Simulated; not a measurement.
Q: A hypothetical sheet of phosphorus (P2/m in the vacuum cell, 6 atoms; P with 3 neighbours (trigonal pyramidal)), made of parallel chains of linked P₃ triangles that run along b, with no covalent bonds between chains, is relaxed with the unnamed program at the r²SCAN+D4 level (PAW). What in-plane lattice and thickness result?

A: a = 5.868 Å, b = 6.077 Å; 1.40 Å between the outermost nuclei.

Band gap: 2.09 eV (indirect). Valence-band maximum: at Γ. Conduction-band minimum: on the X–S line, 42 % of the way from X. Ionisation potential (Kohn–Sham): 5.91 eV. Electron affinity (Kohn–Sham): 3.81 eV. Electron effective mass, in the valley on the X–S line, 42 % of the way from X: 0.21 along x, 5.2 along y (mₑ). Hole effective mass, in the valley at Γ: 1.1 along x, 1.3 along y (mₑ).

The sheet is a generated structure, neither black nor blue phosphorene; whether it exists free-standing was not checked. The cell was relaxed with r²SCAN+D4 under the symmetry of its start; its stability against distortions is not shown here.

Potentials: the later of the program's two PAW sets.
